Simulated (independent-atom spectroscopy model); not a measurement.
## X-ray reflectivity of MoSe₂ / GaN

Model calculation of the specular X-ray reflectivity by Parratt recursion with Névot-Croce roughness and Henke factors; no beam divergence or background; θ is the grazing angle of incidence, not 2θ. Photon energy 8047.8 eV; layers from the top.

```
layer  density (g/cm³)  thickness (nm)  roughness of its top (nm)
MoSe₂              6.6            4.57                       0.77
  GaN             6.15       substrate                       0.74
```

(θ (°), log₁₀ R): (0.100, -0.01), (0.150, -0.02), (0.200, -0.03), (0.250, -0.04), (0.300, -0.07), (0.350, -0.52), (0.400, -1.07), (0.450, -1.41), (0.500, -1.67), (0.550, -1.90), (0.600, -2.11), (0.650, -2.31), (0.700, -2.50), (0.750, -2.68), (0.800, -2.86), (0.850, -3.03), (0.900, -3.20), (0.950, -3.37), (1.000, -3.53), (1.050, -3.68), (1.100, -3.83), (1.150, -3.96), (1.200, -4.09), (1.250, -4.22), (1.300, -4.34), (1.350, -4.46), (1.400, -4.58), (1.450, -4.71), (1.500, -4.83), (1.550, -4.97), (1.600, -5.11), (1.650, -5.25), (1.700, -5.40), (1.750, -5.56), (1.800, -5.72), (1.850, -5.88), (1.900, -6.04), (1.950, -6.20), (2.000, -6.35), (2.050, -6.51), (2.100, -6.65), (2.150, -6.79), (2.200, -6.93), (2.250, -7.07), (2.300, -7.21), (2.350, -7.35), (2.400, -7.50), (2.450, -7.65), (2.500, -7.81), (2.550, -7.98)

The reflectivity stays below one half from 0.35° on. Away from its ends the grid shows no minima deeper than 0.02 in log₁₀ R, and log₁₀ R is -8.0 at 2.55°.
